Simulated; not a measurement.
This K3Li structure is the end of a relaxation. The cell was found from a structure generator's guess, not taken from experiment.

Method: DFT PBE, scalar-relativistic, plane waves, PAW. Cutoff 420 eV, Γ-centred mesh, Gaussian smearing, no spin polarisation.

```
K Li
1.0
    -3.95331    3.95331    3.95331
     3.95331   -3.95331    3.95331
     3.95331    3.95331   -3.95331
K Li
3 1
Direct
  0.00000 0.50000 0.50000
  0.50000 0.00000 0.50000
  0.50000 0.50000 0.00000
  0.00000 0.00000 0.00000
```

Energies over the elements count from the elements' standard structures at the same level, with no fitted energy shifts.

Question: What space group does it have?

Answer: Im-3m (No. 229). Conventional cell: a = 7.907 Å. K has 2 Li at 3.95 Å and 4 K at 3.95 Å; Li has 6 K at 3.95 Å.

Question: What is its formation energy per atom?

Answer: +0.21 eV/atom. The separate elements lie lower, so it is unstable against them.

Question: Is it a metal?

Answer: Yes, bands cross the Fermi level on the 8×8×8 mesh.

The last run used an 8×8×8 mesh for its 4-atom cell and Gaussian smearing of 0.10 eV. A structure relaxed within its symmetry needn't be a true minimum.

Wall-clock times with 4 atoms in the input, where recorded: PBE single point, 1.7 s; PBE cell relaxation (3 runs), 3.4 to 20 s each. They ran on one thread of AMD EPYC 7B13 (Zen 3). Each time covers all that its run computed. The hosts were shared, so the times are rough. The program was a development build.
